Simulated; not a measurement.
Consider the following.

TiCo:
```xyz
2
Lattice="2.9856 0.0000 0.0000 0.0000 2.9856 0.0000 0.0000 0.0000 2.9856" Properties=species:S:1:pos:R:3 pbc="T T T"
Ti     0.0000     0.0000     0.0000
Co     1.4928     1.4928     1.4928
```
The run started spin-polarised, and the relaxation ended in a ferromagnetic state.

This is the PBE-relaxed structure.

Problem. All from PBE in a plane-wave PAW code, unless another level is named. Estimate the Hill bulk and shear moduli.

Solution. 163 and 63.7 GPa.

Problem. What about the elastic constants (relaxed ions, GPa)?

Solution. C11 = 244, C12 = 123, C44 = 66.0.

Space group Pm-3m (CsCl type). The PBE relaxation kept the symmetry of its start. Spin order of the final state: ferromagnetic, chosen from 3 collinear starts compared on coarse meshes (ties went to the first, and starts can fall back to one state), not a proven ground state. As this level gives no gap, shear constants depend on the k-mesh and smearing (Fermi–Dirac, 0.1 eV here).

Potentials: the later of the program's two PAW sets.
